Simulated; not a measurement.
The start is a database structure of Mg(AlC)2 (Materials Project). Cell shape, volume and atoms are optimised at zero target pressure with r2SCAN (plane waves to 500 eV, PAW, scalar-relativistic). First-step values are on the input's coarse k-mesh.

Input (later rounds restart from its end on a renewed k-mesh):
Input:
```yaml
crystal:
  lattice:
    - [3.39065, 0, 0]
    - [-1.695325, 2.936389, 0]
    - [0, 0, 5.82372]
  atoms:
    - { symbol: Mg, position: [0, 0, 0] }
    - { symbol: Al, position: [0.66666667, 0.33333333, 0.35001] }
    - { symbol: Al, position: [0.33333333, 0.66666667, 0.64999] }
    - { symbol: C, position: [0.33333333, 0.66666667, 0.27008] }
    - { symbol: C, position: [0.66666667, 0.33333333, 0.72992] }
basis: { ecutwfc: 500, ecutrho_ratio: 4, xc_grid: 4, fft_grid_basis: typed }
kpoints: { mp_grid: { grid: [8, 8, 4] } }
hamiltonian:
  xc: r2scan
  dispersion: none
  pseudopotentials: { kind: paw }
scf: { occupations: { method: fermi_dirac, width: 0.05 } }
relax: { f_tol: 0.01, max_steps: 100, cell: { stress_tol: 0.02 } }
output: { forces: true, stress: true }
```

Question: What pressure does the first self-consistent step give?

Answer: -2.6 GPa (negative: the cell is under tension).

Question: What is the largest force in the starting geometry, and on which atom (counted from 1)?

Answer: 0.09 eV/Å, on C4, C5 (atoms numbered as listed).

Question: By how much does the energy per atom fall from start to end?

Answer: 0.002 eV/atom.

Question: How does the volume per atom move from start to end?

Answer: -1.7 %, from 11.60 to 11.40 Å³/atom.

Question: How do the shortest distances between atoms change?

Answer: The closest pairs of elements (up to four, under 3.6 Å), start → end: Al–C 2.01 → 2.00 Å; C–Mg 2.51 → 2.50 Å; Al–Al 2.62 → 2.60 Å; Al–Mg 2.83 → 2.81 Å.

Question: What does it relax into? Give the structure.

Answer: 
Space group P-3m1 (No. 164); a = b = 3.373 Å, c = 5.785 Å, α = β = 90.00°, γ = 120.00°

| atom | site | symmetry | x | y | z |
|---|---|---|---|---|---|
| Mg | 1a | -3m. | 0.0000 | 0.0000 | 0.0000 |
| Al | 2d | 3m. | 0.6667 | 0.3333 | 0.3505 |
| C | 2d | 3m. | 0.3333 | 0.6667 | 0.2704 |

The space group stays P-3m1 (No. 164) (the run could not lower it), with 5 atoms in the primitive cell. Final values are on a 11×11×6 k-mesh of the relaxed cell. No spin polarisation in the result.

The run could not lose the symmetry of its start; a randomly shaken copy of 5 atoms returns to this structure.

The relaxation started from an entry of Materials Project.
